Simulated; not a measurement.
## CmPt3 in the AuCu3-type structure

Computed with an electronic-structure code (plane waves, PAW, 420 eV cutoff): PBE, scalar-relativistic, collinear spin, 8×8×8 k-mesh, Gaussian smearing of 0.05 eV. The datasets are the program's generated set soft_2.

```
Cm Pt
1.0
     4.17135    0.00000    0.00000
     0.00000    4.17135    0.00000
     0.00000    0.00000    4.17135
Cm Pt
1 3
Direct
  0.00000 0.00000 0.00000
  0.00000 0.50000 0.50000
  0.50000 0.50000 0.00000
  0.50000 0.00000 0.50000
```

The start was a prototype's sites filled with these elements, not a measured cell.

The geometry is fixed. Moments are started on Cm in several ways. q is the propagation vector of an order in a doubled cell, in units of this cell's reciprocal vectors; doubled cells take an equivalent mesh or are counted from a ferromagnetic run in the same cell, unless said otherwise. Energies count from the first row, the state in which the cell was relaxed.

The starts:
- ferromagnetic
- no spin polarisation
- antiparallel, q = (0, 0, 1/2)
- antiparallel, q = (0, 1/2, 1/2)
- antiparallel, q = (1/2, 1/2, 1/2)

Question: Which start ends lowest?

Answer: Lowest: antiparallel, q = (1/2, 1/2, 1/2).

```
                            start  largest typed moment (μB)  ΔE (meV/atom)  gap on the mesh (eV)  P (GPa)         final spin moments (μB)
                    ferromagnetic                       7.30            0.0                 metal      0.0                Cm 6.63; Pt 0.09
             no spin polarisation                       0.00         1287.6                 metal     -6.5                            none
    antiparallel, q = (0, 0, 1/2)                       7.00            0.0                 metal     -0.1  Cm 6.61, -6.61; Pt 0.06, -0.06
  antiparallel, q = (0, 1/2, 1/2)                       7.00           -1.1                 metal     -0.2                  Cm 6.62, -6.62
antiparallel, q = (1/2, 1/2, 1/2)                       7.00           -4.8                 metal     -0.3                  Cm 6.65, -6.65
```

The next distinct energy lies only 3.7 meV/atom above the lowest at one geometry; relaxing each state, or a finer mesh, could change the order.

The row without spin polarisation prices the pairing of the open shell's electrons, not a magnetic ordering energy.

Only orders that fit these small cells were tried, so the real crystal's order may be another.

Without a U the 5f levels of Cm lie too near the Fermi level, so their share of the states there, and what hangs on it, is overstated. Spin–orbit coupling is left out. Site moments are of spin, integrated over atomic spheres.

The open shells may stand above their lowest state.

Cost: 7 of the runs behind this (inputs of 4 to 8 atoms) took 4.8 s to 3.3 min of wall time each (median 32 s), on 2 threads (processor not recorded). The program was a development build.
